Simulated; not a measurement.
## CaF2 with Ba replacing Ca — gradients around a point defect

Defect: Ba replacing Ca, neutral cell, 24 atoms; a supercell of CaF2 (fluorite type, Fm-3m) built from a refined structure from the COD, with all atoms left at the host's positions.

```cif
data_BaCa7F16
_symmetry_space_group_name_H-M 'Fm-3m'
_symmetry_Int_Tables_number 225
_cell_length_a 10.9240
_cell_length_b 10.9240
_cell_length_c 10.9240
_cell_angle_alpha 90.000
_cell_angle_beta 90.000
_cell_angle_gamma 90.000
loop_
_atom_site_label
_atom_site_type_symbol
_atom_site_symmetry_multiplicity
_atom_site_Wyckoff_symbol
_atom_site_fract_x
_atom_site_fract_y
_atom_site_fract_z
Ba Ba 4 a 0.0000 0.0000 0.0000
Ca2 Ca 24 d 0.2500 0.2500 0.0000
Ca8 Ca 4 b 0.5000 0.5000 0.5000
F9 F 32 f 0.1250 0.1250 0.1250
F12 F 32 f 0.6250 0.3750 0.3750
```

One atom of each set is listed; the run and its k-mesh use a cell of 24 atoms with edges of 7.72, 7.72, 7.72 Å.

The numbers come from a DFT calculation (PBE, plane waves and PAW, scalar-relativistic, 420 eV cutoff, Γ-centred 3×3×3 k-points, Fermi–Dirac smearing 0.01 eV).

C_Q = eQV_zz/h, which is 24.18 MHz for Q = 1 b and V_zz = 10²¹ V/m²; η = (V_xx − V_yy)/V_zz.

Moments used: Q(137Ba) = 236.0 mb; Q(43Ca) = -40.80 mb. A dash for C_Q marks nuclei without such a moment.

(1) What gradients do the nuclei at and around the defect feel?

Answers

(1) The run is not spin-polarised.

| site | atoms alike | distance (Å) | to the next image (Å) | V_zz (10²¹ V/m²) | η | C_Q (MHz) |
| --- | --- | --- | --- | --- | --- | --- |
| Ba | 1 | 0.00 | 7.72 | 0.00 | – | 0 |
| F9 | 8 | 2.37 | 5.95 | -2.43 | 0.00 | – |
| Ca2 | 6 | 3.86 | 3.86 | -0.15 | 0.65 | 0.149 |
| F12 | 8 | 4.53 | 4.53 | -0.075 | 0.00 | – |
| Ca8 | 1 | 5.46 | 5.46 | 0.00 | – | 0 |

In the pure host every site is cubic and has no gradient, so all of these come from the defect and its images.

The impurity has 8 F at 2.37 Å.

The defect repeats with the cell of 24 atoms, so it feels its images. Ca2, F12 and Ca8 lie about as near to a second image as to the first, so V_zz and η there (zeros too) aren't those beside a lone defect. Without spin–orbit coupling (the program notes it for Ba) the gradients can shift by some per cent, and by up to a factor of two, as the program warns. The cell keeps the host's lattice, and with the defect in it the PBE pressure is 9 GPa. The neighbours have not yet relaxed around the defect (largest force 2.0 eV/Å), and relaxing can change the values around it severalfold.

Time and hardware: a run of the calculation behind this (24 atoms in its input) took 25 s (wall time) on one thread of Arm Neoverse V1. Launch command: `dft run input.yaml --threads 1 --pin off --max-ram 2560MiB --backend cpu --events-out ev --progress --plain --runs-dir out`. The machine was shared, so the time is rough. The program was a development build.
